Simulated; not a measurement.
**How far is this InGaO2 from the hull?**

All numbers below come from DFT PBE, scalar-relativistic, plane waves, PAW. Settings: cutoff 420 eV, Γ-centred meshes spaced at most about 0.3 Å⁻¹, and about 0.25 Å⁻¹ or finer for metals (2π included), Gaussian smearing. No spin polarisation.

Formation energies are uncorrected and refer to the elements' standard structures at the same level (O₂ as a molecule).

All energies are static (0 K, no zero-point motion).

The competitors are the elements and 11 reference phases of this chemical system (from databases or known types, among them Ga2O, Ga2O3, GaO, In2O, In2O3, In3Ga, InGa, InGa3), relaxed at the same level; other known phases may be missing.

The candidate was reached from: SrFeO2 type (P4/mmm).

```
In Ga O
1.0
     3.82554    0.00000    0.00000
     0.00000    3.82554    0.00000
     0.00000    0.00000    4.34654
In Ga O
1 1 2
Direct
  0.50000 0.50000 0.50000
  0.00000 0.00000 0.00000
  0.50000 0.00000 0.00000
  0.00000 0.50000 0.00000
```

**Question.** Into what would it decompose?

**Answer.** Its formation energy is -0.805 eV/atom. The lowest competing mixture at this composition is this:

```csv
phase,space group,source,share of atoms,ΔE_f (eV/atom)
In,-,element,0.1667,-0.0017
Ga2O3,C2/m (No. 12),Materials Project,0.6250,-1.823
In2O3,Ia-3 (No. 206),Materials Project,0.2083,-1.556
```

The lowest database cell of In (-0.0017) lies slightly below the reference, hence the non-zero entry.

The mixture lies at -1.464 eV/atom, and the candidate lies 0.66 eV/atom above it. The candidate matches no cell in the subsets of the Crystallography Open Database and the Materials Project at hand. A phase this far over the hull is unlikely to be made.
